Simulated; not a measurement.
RbH:
Space group Fm-3m (No. 225); a = 5.7864 Å, b = 5.7864 Å, c = 5.7864 Å, α = 90.00°, β = 90.00°, γ = 90.00°

```csv
atom,site,symmetry,x,y,z
Rb,4b,m-3m,0.5000,0.5000,0.5000
H,4a,m-3m,0.0000,0.0000,0.0000
```
(The calculation used a cell of 2 atoms; values per cell refer to that cell.)

Relaxed with LDA.

**Question.** Decompose the optical modes at the zone centre into irreducible representations, and say which are infrared and Raman allowed.

**Answer.** Point group m-3m: Γ_opt = T1u. Infrared: T1u. Raman: none.

**Question.** Assign frequencies (DFPT, the unnamed program at the LDA level (PAW); without the LO–TO term).

**Answer.** T1u 482 cm⁻¹.

The first step of the workflow began from a Materials Project structure, measured or hypothetical; the Crystallography Open Database files this formula in space group No. 225, but the cells were not matched. Its standing as an ambient phase is unchecked. The cell was relaxed with LDA under the symmetry of its start; phonons on a q-mesh show no instability.

Potentials: the later of the program's two PAW sets.
